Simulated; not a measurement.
# Single run: TaB₂Ir₂

Launch command:

```bash
dft run input.yaml --threads 1 --pin off --max-ram 2560MiB --backend cpu --events-out ev --progress --plain --runs-dir out
```

input.yaml:

```yaml
crystal:
  lattice:
    - [0.0, 3.006345, 0.0]
    - [3.006345, 0.0, 0.0]
    - [1.503172, 1.503172, -6.402497]
  atoms:
    - { symbol: Ir, position: [0.37347, 0.37347, 0.25306] }
    - { symbol: Ir, position: [0.62653, 0.62653, 0.74694] }
    - { symbol: B, position: [0.75, 0.25, 0.5] }
    - { symbol: B, position: [0.25, 0.75, 0.5] }
    - { symbol: Ta, position: [0.0, 0.0, 0.0] }
  symmetry: { detect: false }
kpoints:
  mp_grid: { grid: [6, 6, 6], shift: [0.5, 0.5, 0.5] }
magnetization:
  spin_polarized: false
scf:
  occupations: { method: fermi_dirac }
hamiltonian:
  pseudopotentials: { kind: paw }
  xc: pbesol
basis:
  ecutwfc: 420
output:
  forces: true
  stress: true
  eigenvalues: true
  write_density: true
  write_potential: true
  elf: true
  volumetric_format: npy
```

Origin of the cell: a known structure type with other elements, at an estimated volume, so it need not be a known compound.

The smearing width isn't typed, so it takes its default of 0.1 eV.

Output (shortened):

```
Pseudopotentials: kind: paw
Pseudopotential: Ir, paw, valence charge 17, recommended cutoff 420 eV (normal), Ir.paw
Pseudopotential: B, paw, valence charge 3, recommended cutoff 420 eV (normal), B.paw
Pseudopotential: Ta, paw, valence charge 13, recommended cutoff 420 eV (normal), Ta.paw
Functional definition: PBEsol
  exchange = pbesol_x
  correlation = pbesol_c
Crystal: 5 atoms, lattice volume = 57.866 Å³
Basis set: ecut = 420 eV, 1097 PW (Γ), exchange–correlation on 48×48×96 points (8 copies of the dense FFT grid, shifted against one another)
Bands: 32, of which v1, the nominal top of the filled ones, is band 27 counted from 1 (26 counted from 0)
Symmetry: 1 space group operations
k-points: 108 of 216 (time reversal used)
[… 7 lines left out …]
Initial density: superposition of atomic densities (neutral atoms: chi_scale 0, normalization atom), corrected by the library's trained network
Functional: x = pbesol(κ = 0.804, μ = 0.123457), c = pbesol(β = 0.046)
SCF iter   1: F=—  HF=-33710.034582 eV  Δρ=1.91e-2  dr2=6.96e-1
SCF iter   2: F=—  HF=-33709.983976 eV  Δρ=1.05e-2  dr2=2.47e-1
SCF iter   3: F=—  HF=-33709.956660 eV  Δρ=1.58e-3  dr2=1.61e-3
SCF iter   4: F=—  HF=-33709.956451 eV  Δρ=2.85e-4  dr2=1.25e-4
SCF iter   5: F=—  HF=-33709.956434 eV  Δρ=9.49e-5  dr2=6.70e-6
SCF iter   6: F=—  HF=-33709.956441 eV  Δρ=2.38e-5  dr2=3.84e-7
SCF iter   7: F=-33709.956441 eV  HF=-33709.956441 eV  Δρ=5.54e-6  dr2=1.70e-8
SCF 1 converged in 7 iterations: F = -33709.956441 eV  dr2 = 1.70e-8
SCF converged after 7 iterations
Free energy (F): -33709.956441 eV
Harris-Foulkes:  -33709.956441 eV  (|F-HF|=5.76e-9)
Internal energy: -33709.807747 eV  (E = F + TS)
E sigma→0 (E₀):  -33709.882094 eV
Entropy (-TS):   -0.148694 eV (-29.739 meV/atom)
Fermi energy:    21.513710 eV
--- Per-component energies (eV) ---
  E_band       = -321.234956
  E_kinetic    = 1716.234136
  E_local      = -3371.189828  (includes V_loc(G=0)·N_el)
  E_nonlocal   = 193.218372
  E_hartree    = 1307.891869
  E_xc         = -817.396192
  E_vxc        = -883.978990  (∫ρ·V_xc dr)
  E_paw        = -26602.126528  (= ΣΔE_a)
  E_vpaw       = -591.302268  (= ΣTr[D̂ρ^β])
  E_aug_tail   = 0.000240  (compensation charges beyond the density's cutoff)
  E_ewald      = -6137.213454
  E_core_change = 0.773638  (= ΣΔE_core)
  E_smearing   = -0.148694  (= −TS)
  Σ components = -33709.956441   (vs F -33709.956441, Δ=0.00e0)
--- Forces (eV/Å), atoms counted from 1 ---
  atom   1  Ir    -0.000000    -0.000000    -3.056691
  atom   2  Ir     0.000000     0.000000     3.056691
  atom   3  B     -0.000001     0.000001    -0.000000
  atom   4  B      0.000001    -0.000001     0.000000
  atom   5  Ta    -0.000000     0.000000     0.000000
  max |Σ_I F_I| component: 3.99e-8 eV/Å
--- Stress (GPa, compression-positive) ---
        6.123888       0.007439      -0.000016
        0.007439       6.123889      -0.000015
       -0.000016      -0.000015      32.481547
  P = ⅓ Tr σ = 14.9098 GPa (149.098 kbar)
```

Caveats: no moments, though an odd count or open d shells may carry them; no spin-orbit coupling, though heavy elements are present; the k mesh is coarse if the cell is a metal.

The run took 7.8 s of wall time on 1 CPU thread(s) of a shared host, from the program's own first density.
